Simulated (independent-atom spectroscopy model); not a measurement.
## X-ray reflectivity of IrO₂ / SrTiO₃

Simulated: specular X-ray reflectivity by Parratt recursion with Névot-Croce roughness and Henke factors; no beam divergence or background; θ is the grazing angle of incidence, not 2θ. Photon energy 8047.8 eV; layers from the top.

```csv
layer,density (g/cm³),thickness (nm),roughness of its top (nm)
IrO₂,10.67,8.63,0.74
SrTiO₃,5.12,substrate,0.85
```

(θ (°), log₁₀ R): (0.100, -0.02), (0.150, -0.03), (0.200, -0.04), (0.250, -0.05), (0.300, -0.08), (0.350, -0.18), (0.400, -0.31), (0.450, -0.52), (0.500, -0.82), (0.550, -1.23), (0.600, -1.77), (0.650, -2.33), (0.700, -2.42), (0.750, -2.30), (0.800, -2.26), (0.850, -2.33), (0.900, -2.48), (0.950, -2.71), (1.000, -3.03), (1.050, -3.41), (1.100, -3.73), (1.150, -3.77), (1.200, -3.68), (1.250, -3.63), (1.300, -3.66), (1.350, -3.77), (1.400, -3.94), (1.450, -4.18), (1.500, -4.47), (1.550, -4.77), (1.600, -4.97), (1.650, -5.00), (1.700, -4.97), (1.750, -4.97), (1.800, -5.04), (1.850, -5.16), (1.900, -5.34), (1.950, -5.57), (2.000, -5.83), (2.050, -6.08), (2.100, -6.26), (2.150, -6.33), (2.200, -6.37), (2.250, -6.42), (2.300, -6.51), (2.350, -6.65), (2.400, -6.83), (2.450, -7.05), (2.500, -7.29), (2.550, -7.51)

The reflectivity stays below one half from 0.4° on. Away from its ends the grid shows 3 minima deeper than 0.02 in log₁₀ R, and log₁₀ R is -7.5 at 2.55°.
